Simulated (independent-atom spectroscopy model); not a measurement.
**SrLi₂SnS₄: microprobe k-ratios**

Material: SrLi₂SnS₄, density 3.296 g/cm³ (from a cell in the Crystallography Open Database). Simulated microprobe data: single-scattering Monte Carlo (8000 tracks, Dirac elastic cross sections, Joy-Luo stopping), k-ratios against notional pure-element standards, absorption on the way out, no fluorescence or Coster-Kronig feeding. H to Be give no line.

Beam 25 keV at normal incidence, take-off angle 52.5°.

| line | mass share (%) | k-ratio | k / mass fraction | escaping fraction | mean depth (nm) |
| --- | --- | --- | --- | --- | --- |
| Sr Lα | 25.1 | 0.209 | 0.83 | 0.59 | 1300 |
| Sn Lα | 34.1 | 0.263 | 0.77 | 0.70 | 1200 |
| S Kα | 36.8 | 0.265 | 0.72 | 0.57 | 1300 |

Run: 1.3 s of CPU time on 1 thread of Intel(R) Xeon(R) Processor @ 2.60GHz (shared host), peak memory 0.87 GiB. The time includes the standards where they had not yet been cached.
